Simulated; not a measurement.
KRh$_{2}$P$_{2}$: strain energy, fitted

KRh$_{2}$P$_{2}$, I4/mmm, a = 3.881 Å, c = 12.906 Å. The structure is a COD entry; whether it is the stable form wasn't checked. The program: PBEsol, PAW, 420 eV, Γ-centred 10×10×4 mesh on 10 atoms, Gaussian smearing 0.10 eV; no spin polarisation. Series: strain along c alone, the other axes held, atoms relaxed; x is the strain in per cent. y is the free energy over the unstrained cell, V0 = 19.434 Å³/atom.

```
x (%) y (meV/atom)
 -4.5          7.47
 -3.0          3.24
 -1.5          0.80
  0.0          0.00
  1.5          0.71
  3.0          2.81
  4.5             ?
```

Problem. Fit y = c2 x² + c3 x³ to the other rows, turn c2 into a modulus, and predict the missing energy.

Solution. Least squares on the rows shown. y = 0.3352 x² − 0.007575 x³. In eV per unit strain² c2 is 3.352; this is C33 with relaxed ions (E = ½ C33 V0 ε²): 2 × 3.352 × 160.2 / (19.434) = 55 GPa. At x = 4.5 the fit asked for gives 6.10 meV/atom. The run gave 6.20 meV/atom, so the fit is 0.10 meV/atom too low, a small miss on the scale of the series.

Wall-clock times with 10 atoms in the input, where recorded: PBEsol single point, 72 s on one thread of Arm Neoverse V2; PBEsol relaxation (6 runs), 2.3 to 2.9 min each on one thread of Arm Neoverse V1. The times give a sense of scale, and aren't a controlled comparison. The hosts were shared with other jobs. The program was a development build.
